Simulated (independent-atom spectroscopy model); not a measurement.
Simulated: specular X-ray reflectivity by Parratt recursion with Névot-Croce roughness and Henke factors; no beam divergence or background; θ is the grazing angle of incidence, not 2θ. Photon energy 8047.8 eV (λ = 1.5406 Å).

Question: A film of CaF₂ lies on MgO (density 3.58 g/cm³, roughness 0.19 nm). What thickness, density and surface roughness give this curve?

```tsv
θ (°)	log₁₀ R
0.1	-0.01
0.15	-0.02
0.2	-0.04
0.25	-0.08
0.3	-1.38
0.35	-1.38
0.4	-1.62
0.45	-1.99
0.5	-2.40
0.55	-2.60
0.6	-2.60
0.65	-2.66
0.7	-2.82
0.75	-3.09
0.8	-3.35
0.85	-3.42
0.9	-3.38
0.95	-3.39
1	-3.52
1.05	-3.74
1.1	-3.97
1.15	-4.02
1.2	-3.95
1.25	-3.94
1.3	-4.03
1.35	-4.23
1.4	-4.46
1.45	-4.52
1.5	-4.44
1.55	-4.39
1.6	-4.46
1.65	-4.63
1.7	-4.87
1.75	-4.96
1.8	-4.87
1.85	-4.80
1.9	-4.83
1.95	-4.98
2	-5.22
2.05	-5.36
2.1	-5.28
2.15	-5.17
2.2	-5.18
2.25	-5.30
2.3	-5.54
2.35	-5.74
2.4	-5.68
2.45	-5.54
2.5	-5.51
2.55	-5.60
```

Answer: The curve was made with thickness 14.1 nm, density 3.14 g/cm³ and roughness 0.31 nm. In a fit the fringe spacing fixes the thickness, the fringe contrast the density (the film is lighter than the substrate, whose critical angle can dominate), and the decay at high angle the roughness. Three successive clear minima on this grid, from 1.75° to 2.35°, give λ/(2Δsin θ) ≈ 15 nm without a refraction correction.
